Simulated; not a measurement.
CoMo (L1₀ or tetragonal B2), relaxed with PBE (plane waves, PAW): a = 2.6421 Å, b = 2.6421 Å, c = 3.7064 Å, α = 90.00°, β = 90.00°, γ = 90.00°.

| Property | Value |
|---|---|
| ΔH_f (eV/atom) | 0.02 |
| B₀ by P(V) fit (GPa) | 256 |

**Question.** The same phase is relaxed and computed with r²SCAN in the same code. What are the cell and these values now?

**Answer.** a = 2.623 Å, b = 2.623 Å, c = 3.680 Å, α = 90.00°, β = 90.00°, γ = 90.00°.

- ΔH_f (eV/atom): 0.18
- B₀ by P(V) fit (GPa): 276

Typed or built starts, not in the databases checked: CoMo, L1₀ or tetragonal B2. Began spin-polarised and lost the moments: CoMo, L1₀ or tetragonal B2 with PBE; CoMo, L1₀ or tetragonal B2 with r²SCAN. All cells were relaxed under the symmetry of their starts (and spin orders); stability against distortions was not tested throughout. Spin–orbit coupling is left out wherever it is not named.

Potentials: the later of the program's two PAW sets.

The program is a plane-wave DFT code.

Formation energies count from the lowest solids of the elements computed at the same level, not from gases.
